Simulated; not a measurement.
Hf₂Ge (space group I4/mcm)

Space group I4/mcm (No. 140); a = b = 6.601 Å, c = 5.287 Å, α = β = γ = 90.00°

| atom | site | symmetry | x | y | z |
|---|---|---|---|---|---|
| Hf | 8h | m.2m | 0.1553 | 0.3447 | 0.0000 |
| Ge | 4a | 422 | 0.0000 | 0.0000 | 0.2500 |
(The calculation used a cell of 6 atoms; values per cell refer to that cell.)

Grid over V/V₀ and (c/a)/(c/a)₀, subscript 0 meaning the relaxed cell; the conventional c axis lies along z; no internal relaxation.

All values below come from r2SCAN (plane waves to 500 eV, PAW, scalar-relativistic). k mesh 11×11×11 (Γ-centred), Fermi-Dirac smearing 0.05 eV. The energy includes the smearing's −TS. As the atoms are clamped, bonds stretch with the cell, which overstates energies and stresses. With partly filled bands, the response to shear is sensitive to the k mesh, so small differences along c/a are uncertain. Hf2Ge is run without spin polarisation. Hf2Ge was relaxed with its symmetry unable to fall. Spin-orbit coupling is left out, though Hf is heavy. This structure of Hf2Ge comes from the Materials Project and wasn't matched to a measured cell, so whether it has been observed is unchecked. ΔE is measured from the relaxed starting cell.

Predict the ΔE (kJ/mol of atoms) at all points of the grid V/V₀ = 0.920, 0.960, 1.000, 1.040, 1.080 by (c/a)/(c/a)₀ = 0.960, 0.980, 1.000, 1.020, 1.040.

ΔE (kJ/mol of atoms), with V/V₀ across and (c/a)/(c/a)₀ down:

| (c/a)/(c/a)₀ \ V/V₀ | 0.920 | 0.960 | 1.000 | 1.040 | 1.080 |
|---|---|---|---|---|---|
| 0.960 | 7.5 | 2.8 | 1.3 | 2.4 | 5.8 |
| 0.980 | 6.4 | 1.7 | 0.3 | 1.5 | 4.9 |
| 1.000 | 6.0 | 1.4 | 0.0 | 1.2 | 4.6 |
| 1.020 | 6.3 | 1.7 | 0.3 | 1.5 | 4.8 |
| 1.040 | 7.2 | 2.6 | 1.2 | 2.3 | 5.6 |

(Under strain, the slope of the energy per volume gives the stress and its curvature an elastic modulus.)
